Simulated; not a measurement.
## Computed properties of LiGaO$_{2}$

LiGaO$_{2}$:
```
LiGaO2
1.0
    1.45319     0.83900     4.80704
   -1.45319     0.83900     4.80704
    0.00000    -1.67800     4.80704
Ga Li O
1 1 2
Direct
  0.00000   0.00000   0.00000
  0.50000   0.50000   0.50000
  0.25884   0.25884   0.25884
  0.74116   0.74116   0.74116
```

Space group R-3m (No. 166); conventional cell a = 2.906 Å, b = 2.906 Å, c = 14.421 Å, α = 90.00°, β = 90.00°, γ = 120.00°.

Method: HSE06 (plane waves, PAW). Geometry: relaxed at this level of theory. Other levels are named where they apply.

### Cell and energy

```
Property             Result
---------------  ----------
Volume per atom     8.79 Å³
Density          5.13 g/cm³
```

### Electronic structure

```
Quantity                                                                                                                                       Result
----------------------------------------  -----------------------------------------------------------------------------------------------------------
Band gap                                                                                                                           5.96 eV (indirect)
Valence-band maximum                      on the Γ–S0 line, 52 % of the way from Γ (k = -0.005, 0.177, -0.182 in fractions of the reciprocal vectors)
Conduction-band minimum                                                                                                                          at Γ
Smallest direct gap on the standard path                                                                                                      6.15 eV
```

### Mechanics

```
Property                                Value
----------------------------------  ---------
Bulk modulus (Birch–Murnaghan fit)  1350 kbar
Pressure derivative B′                    4.3
```

### Charges

```
Property                               Value
-------------  -----------------------------
Bader charges  Ga +1.97, Li +0.90, O -1.44 e
```

The cell is a constructed one: a structure type filled with these elements; the Crystallography Open Database copy checked does not list it. COD files the formula under space group No. 33. Its standing as an ambient phase is unchecked. The cell was relaxed with HSE06 under the symmetry of its start; its stability against distortions is not shown here. The hybrid was solved on a coarse mesh, the path and, where they were found, the r²SCAN edge points; its band edges are the extreme levels among these. Spin–orbit coupling is left out wherever it is not named.

Potentials: the later of the program's two PAW sets.
